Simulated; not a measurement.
## SrCdSiS4: what a change does to the field gradients

Base: a structure deposited in the COD whose atoms were relaxed with PBE, the cell held.

```xyz
14
Lattice="10.2821 0.0000 0.0000 0.0000 5.0775 3.1850 0.0000 -5.0775 3.1850" Properties=species:S:1:pos:R:3 pbc="T T T"
Sr    0.0000    0.0000    0.0115
Sr    5.1410    0.0000    0.0115
Cd    7.7116   -1.6999    2.8118
Cd    2.5705    1.6999    2.8118
Si    7.7116    2.2106    3.1143
Si    2.5705   -2.2106    3.1143
S     4.2985   -2.2795    4.3873
S     5.9836    2.2795    4.3873
S     0.8426   -2.2795    4.3873
S     9.4395    2.2795    4.3873
S     7.7116   -1.0189    5.1809
S     2.5705    1.0189    5.1809
S     7.7116    0.6740    1.6509
S     2.5705   -0.6740    1.6509
```

Sites (sets of like atoms) are named by element and the number of their first atom in this list.

Computed with an electronic-structure code: DFT, PBE, plane waves and PAW, scalar-relativistic, 420 eV cutoff, Γ-centred 3×5×5 k-points, Fermi–Dirac smearing 0.02 eV.

(1) Variant: atom 9 (S) moved by 0.15 Å along (0.150, 0.000, 0.000) Å. What happens to the gradients (10²¹ V/m²)?

Results:

(1) 

| site | atoms | V_zz base | η base | V_zz variant | η variant |
| --- | --- | --- | --- | --- | --- |
| Sr1 | 1 | -3.72 | 0.74 | -4.24 | 0.64 |
| Sr2 | 2 | -3.72 | 0.74 | -3.62 | 0.79 |
| Cd3 | 3 | -10.42 | 0.07 | -10.41 | 0.08 |
| Cd4 | 4 | -10.42 | 0.07 | -11.12 | 0.14 |
| Si5 | 5 | -0.87 | 0.93 | -0.88 | 0.91 |
| Si6 | 6 | -0.87 | 0.93 | -1.82 | 0.63 |
| S7 | 7 | 9.33 | 0.78 | 9.36 | 0.65 |
| S8 | 8 | 9.33 | 0.78 | 9.39 | 0.78 |
| S9 | 9 | 9.33 | 0.78 | 7.99 | 0.72 |
| S10 | 10 | 9.33 | 0.78 | 9.26 | 0.78 |
| S11 | 11 | 9.72 | 0.96 | 9.71 | 0.96 |
| S12 | 12 | 9.72 | 0.96 | 9.33 | 0.99 |
| S13 | 13 | 10.06 | 0.57 | 10.04 | 0.56 |
| S14 | 14 | 10.06 | 0.57 | 9.87 | 0.53 |

The largest change of V_zz is on S9, from 9.33 to 7.99. In per cent, |V_zz| changes by -3 to +14 on Sr, 0 to +7 on Cd, +1 to +110 on Si, -14 to +1 on S (all sites that start above 0.5). Where |V_zz| stays above 0.1, η moves most on Si6, from 0.93 to 0.63. The number of symmetry-distinct sites goes from 6 to 14.

Without spin–orbit coupling (the program notes it for Cd and Sr) the gradients can shift by some per cent, and by up to a factor of two, as the program warns.
For the variant: The atoms aren't relaxed after the move (largest force 2.4 eV/Å).

Time and hardware: of two timed runs behind this (inputs of 14 atoms), the shorter needed 2.6 min of wall time and the longer 2.8 min, on one thread of Arm Neoverse V2. Launch command: `dft run input.yaml --threads 1 --pin off --max-ram 3072MiB --backend cpu --events-out ev --progress --plain --runs-dir out`. The hosts were shared, so the times are rough. The program was a development build.
